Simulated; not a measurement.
CaTe (rock salt, Fm-3m) at seven volumes, the unnamed program at the LDA level (PAW), scaled uniformly. One row is withheld.

```json
[
 {"V (Å³/atom)": "27.227", "P (GPa)": "5.09", "gap on the k-mesh (eV)": "0.87"},
 {"V (Å³/atom)": "28.124", "P (GPa)": "3.12", "gap on the k-mesh (eV)": "1.00"},
 {"V (Å³/atom)": "29.022", "P (GPa)": "1.44", "gap on the k-mesh (eV)": "1.11"},
 {"V (Å³/atom)": "29.919", "P (GPa)": "-0.01", "gap on the k-mesh (eV)": "1.21"},
 {"V (Å³/atom)": "30.817", "P (GPa)": "-1.24", "gap on the k-mesh (eV)": "1.30"},
 {"V (Å³/atom)": "31.715", "P (GPa)": "-2.31", "gap on the k-mesh (eV)": "1.38"},
 {"V (Å³/atom)": "32.612", "P (GPa)": "?", "gap on the k-mesh (eV)": "?"}
]
```

### Question
Fit the shown pressures and predict the withheld one.

### Answer
P = (3/2)B₀(x^(7/2) − x^(5/2))[1 + (3/4)(B′ − 4)(x − 1)] with x = (V₀/V)^(2/3). Least squares on the six rows gives V₀ = 29.915 Å³/atom, B₀ = 44.5 GPa, B′ = 4.10. At V = 32.612, x = 0.9441 and P = -3.22 GPa. The run itself gave -3.22 GPa.

### Question
Do the same for the gap.

### Answer
A parabola in y = ln(V/V₀) gives E_g = 1.21 + (3.2)y + (-5)y² eV; at y = 0.0863 that is 1.45 eV. The run gave 1.45 eV.

The LDA relaxation kept the symmetry of its start; of distortions, only those at the zone centre were tested. Spin–orbit coupling is left out wherever it is not named.

Potentials: the later of the program's two PAW sets.
